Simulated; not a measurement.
A starting guess for AlMo$_{2}$C:

```
CELL_PARAMETERS angstrom
      3.04755     0.00000     0.00000
     -1.52378     2.63926     0.00000
      0.00000     0.00000    13.14887
ATOMIC_POSITIONS crystal
  Al 0.66667 0.33333 0.25000
  Al 0.33333 0.66667 0.75000
  Mo 0.66667 0.33333 0.91065
  Mo 0.33333 0.66667 0.08935
  Mo 0.33333 0.66667 0.41065
  Mo 0.66667 0.33333 0.58935
  C  0.00000 0.00000 0.00000
  C  0.00000 0.00000 0.50000
```

### Question
What pressure and largest force component does plane-wave PAW PBEsol find here?

### Answer
-3.6 GPa and 0.33 eV/Å.

### Question
Cell and atoms are relaxed under the start's symmetry. What changes?

### Answer
The volume shrinks by 1.5 % and the energy changes by -9 meV/atom; space group P6_3/mmc. Structure at the end of this first relaxation, on a coarse k-mesh:
```
CELL_PARAMETERS angstrom
      2.99519     0.00000     0.00000
     -1.49760     2.59391     0.00000
      0.00000     0.00000    13.41063
ATOMIC_POSITIONS crystal
  Al 0.66667 0.33333 0.25000
  Al 0.33333 0.66667 0.75000
  Mo 0.66667 0.33333 0.91095
  Mo 0.33333 0.66667 0.08905
  Mo 0.33333 0.66667 0.41095
  Mo 0.66667 0.33333 0.58905
  C  0.00000 0.00000 0.00000
  C  0.00000 0.00000 0.50000
```

The start of the workflow was typed in or built on a structure type; neither database checked (COD, Materials Project) lists it. Whether it is the stable phase at ambient conditions was not checked. Symmetry was held in the PBEsol relaxation; whether a distortion lowers the energy is not shown. No spin polarisation was allowed.

Potentials: the earlier of the program's two PAW sets. The files were generated under PBE; for other functionals the program regenerates the frozen cores, and for LDA and PBEsol the local potential too.
